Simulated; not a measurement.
An input:

Input:
```yaml
crystal:
  lattice:
    - [10.458804697, 0.0, 0.0]
    - [0.0, 3.6977994038, 0.0]
    - [0.0, 0.0, 3.6985954789]
  atoms:
    - { symbol: Mg, position: [0.1250091144, 0.25, 0.2495672441] }
    - { symbol: Mg, position: [0.3749908856, 0.75, 0.7495672441] }
    - { symbol: Mg, position: [0.8749908856, 0.75, 0.7504327559] }
    - { symbol: Mg, position: [0.6250091144, 0.25, 0.2504327559] }
    - { symbol: S, position: [0.8750055002, 0.25, 0.2503307363] }
    - { symbol: S, position: [0.6249944998, 0.75, 0.7503307363] }
    - { symbol: S, position: [0.1249944998, 0.75, 0.7496692637] }
    - { symbol: S, position: [0.3750055002, 0.25, 0.2496692638] }
kpoints:
  mp_grid: { grid: [3, 8, 8] }
basis: { xc_grid: 2 }
hamiltonian:
  xc: pbe
  pseudopotentials: { kind: paw }
scf:
  occupations: { method: gaussian, width: 0.01 }
relax:
  f_tol: 0.01
  max_steps: 60
  cell: { stress_tol: 0.015 }
output: { eigenvalues: true }
```

How many symmetry operations and irreducible k-points will the run report?

8 operations, 50 of 192 k-points.

With a cutoff of 420 eV, how many plane waves at Γ?

2843.

It took very roughly 50 core-seconds on shared server cores.

Space group Fm-3m (rock salt). The cell was relaxed with PBE under the symmetry of its start. Point labels and valley counts follow the cell and symmetry of the run, lower than the named group.

Potentials: the later of the program's two PAW sets.

The program is a plane-wave DFT code.
